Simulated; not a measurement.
Given:

CdSiP2:
```
CELL_PARAMETERS angstrom
     -2.84718     2.84718     5.24074
      2.84718    -2.84718     5.24074
      2.84718     2.84718    -5.24074
ATOMIC_POSITIONS crystal
  Cd 0.75000 0.25000 0.50000
  Cd 0.00000 0.00000 0.00000
  Si 0.25000 0.75000 0.50000
  Si 0.50000 0.50000 0.00000
  P  0.17117 0.12500 0.54617
  P  0.57883 0.62500 0.45383
  P  0.37500 0.82883 0.95383
  P  0.87500 0.42117 0.04617
```

This is the r²SCAN-relaxed structure.

Task: All from plane-wave PAW r²SCAN, unless another level is named. Predict the formation energy from the elements (no fitted shifts).

Result: -28 kJ/mol of atoms.

Task: And the hole effective mass?

Result: 0.17, 0.45, 0.45 mₑ (principal values).

Task: Predict the HSE06 gap on the r²SCAN cell.

Result: 2.01 eV.

Task: Give the band gap.

Result: 1.60 eV (direct).

Task: And the valence-band maximum?

Result: at Γ.

Space group I-42d (chalcopyrite). The r²SCAN relaxation kept the symmetry of its start. The references are the lowest solids computed at this level, not always the standard phases. Spin–orbit coupling is left out wherever it is not named.

Potentials: the later of the program's two PAW sets.
